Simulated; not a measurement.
**SnO: Field gradients at the nuclei**

The cell is a computed structure from the Materials Project (it need not be an observed phase), taken as it stands.

```
Sn O
1.0
     3.81370    0.00000    0.00000
     0.00000    3.81370    0.00000
     0.00000    0.00000    4.88691
Sn O
2 2
Direct
  0.00000 0.50000 0.23537
  0.50000 0.00000 0.76463
  0.50000 0.50000 0.00000
  0.00000 0.00000 0.00000
```

Atoms are numbered from 1 in the order listed; like atoms form one site, named after its first atom.

All values are calculated (DFT, r2SCAN, plane waves and PAW, scalar-relativistic, 500 eV cutoff, Γ-centred 9×9×7 k-points, Fermi–Dirac smearing 0.01 eV), not measured.

C_Q = eQV_zz/h, which is 24.18 MHz for Q = 1 b and V_zz = 10²¹ V/m²; η = (V_xx − V_yy)/V_zz. ν_Q = 3|C_Q|/[2I(2I − 1)].

17O: I = 5/2, Q = -25.58 mb. Nuclear quadrupole moments: year-2017 set (Pyykkö).

Question: What field gradients does the calculation give at each kind of site?

Answer: 

| site | atoms (order as listed) | first shell | C_Q (MHz) | η | ν_Q (MHz) |
| --- | --- | --- | --- | --- | --- |
| O | 3, 4 | 4 Sn at 2.23 Å | -0.074 | 0.00 | 0.011 |

An axis of threefold or higher order runs through O, so V_zz lies along it and η is zero.

Sn has no stable isotope with a ground-state quadrupole moment in the table, so these sites are left out.

Without spin–orbit coupling (the program notes it for Sn) the gradients can shift by some per cent, and by up to a factor of two, as the program warns. With a gap of 0.4 eV on this mesh, small gradients can still move by 0.1 × 10²¹ V/m² or more as the k-mesh gets denser.

The run behind this (4 atoms in its input) took 36 s of wall time on one thread of Arm Neoverse N1, with a peak memory of 0.54 GiB. Command: `dft run input.yaml --threads 1 --pin off --max-ram 3072MiB --backend cpu --events-out ev --progress --plain --runs-dir out`. The host was shared, and the program was a development build.
